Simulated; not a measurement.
# 209Bi NMR of the central transition in Bi2Te2Pb6S7

Cell: a COD entry (perhaps calculated rather than measured) whose atoms were relaxed with PBE, the cell held.

```cif
data_Bi2Te2Pb6S7
_symmetry_space_group_name_H-M 'R-3m:H'
_symmetry_Int_Tables_number 166
_cell_length_a 4.2417
_cell_length_b 4.2417
_cell_length_c 92.2762
_cell_angle_alpha 90.000
_cell_angle_beta 90.000
_cell_angle_gamma 120.000
loop_
_atom_site_label
_atom_site_type_symbol
_atom_site_symmetry_multiplicity
_atom_site_Wyckoff_symbol
_atom_site_fract_x
_atom_site_fract_y
_atom_site_fract_z
Bi Bi 6 c 0.0000 0.0000 0.0361
Te Te 6 c 0.0000 0.0000 0.6832
Pb5 Pb 6 c 0.0000 0.0000 0.7403
Pb7 Pb 6 c 0.0000 0.0000 0.4442
Pb9 Pb 6 c 0.0000 0.0000 0.1481
S11 S 6 c 0.0000 0.0000 0.3885
S13 S 6 c 0.0000 0.0000 0.0923
S15 S 6 c 0.0000 0.0000 0.7961
S17 S 3 b 0.0000 0.0000 0.5000
```

One atom of each set is listed; the run and its k-mesh use a cell of 17 atoms with edges of 30.86, 30.86, 30.86 Å.

Level of theory: DFT, PBE, plane waves and PAW, scalar-relativistic, 420 eV cutoff, Γ-centred 8×8×8 k-points, Fermi–Dirac smearing 0.02 eV.

209Bi has I = 9/2 and Q = -516.0 mb (Pyykkö 2018); at 28.2 T its Larmor frequency is ν₀ = 196.3 MHz (from the bare nuclear moment; shielding lowers the observed one by a per cent or two). Only the quadrupole interaction is simulated: positions count from each site's isotropic chemical shift, and J coupling is left out, as are shift anisotropy and dipolar coupling, which fast spinning averages.

Simulated pattern of one Bi site (fast magic-angle spinning, Gaussian broadening 0.02 kHz):

```tsv
offset (kHz)	height
-0.7355	0
-0.7182	0
-0.7009	3
-0.6837	4
-0.6664	5
-0.6491	4
-0.6318	5
-0.6146	5
-0.5973	5
-0.5800	5
-0.5627	5
-0.5455	5
-0.5282	5
-0.5109	5
-0.4936	6
-0.4764	6
-0.4591	12
-0.4418	66
-0.4245	71
-0.4073	49
-0.3900	42
-0.3727	37
-0.3554	35
-0.3382	33
-0.3209	33
-0.3036	33
-0.2863	32
-0.2690	32
-0.2518	33
-0.2345	34
-0.2172	35
-0.1999	37
-0.1827	40
-0.1654	44
-0.1481	51
-0.1308	64
-0.1136	100
-0.0963	67
-0.0790	4
-0.0617	0
```

Q: Which |C_Q| and η does the pattern imply?

A: The pattern spans 0.605 kHz before broadening and its centre of gravity is at -0.282 kHz, which fixes P_Q; the places of the horns and steps fix η. That gives P_Q = 6.32 MHz, |C_Q| = 6.32 MHz and η = 0.00. The sign of C_Q can't be read from the pattern.

An axis of threefold or higher order runs through Bi, so V_zz lies along it and η is zero.

Spin–orbit coupling is left out, which by the program's warning shifts gradients at and beside heavy atoms such as Bi by some per cent, and by up to a factor of two. Newer work puts Q(²⁰⁹Bi) near −420 mb, which would lower these couplings by about a fifth. With a gap of 0.4 eV on this mesh, small gradients can still move by 0.1 × 10²¹ V/m² or more as the k-mesh gets denser.

The run behind this (17 atoms in its input) took 11 min (wall time) on 2 threads of Arm Neoverse N1, with a peak memory of 3 GiB. Command: `dft run input.yaml --threads 2 --pin off --max-ram 5120MiB --backend cpu --events-out ev --progress --plain --runs-dir out`. The host was shared with other jobs. The program was a development build.
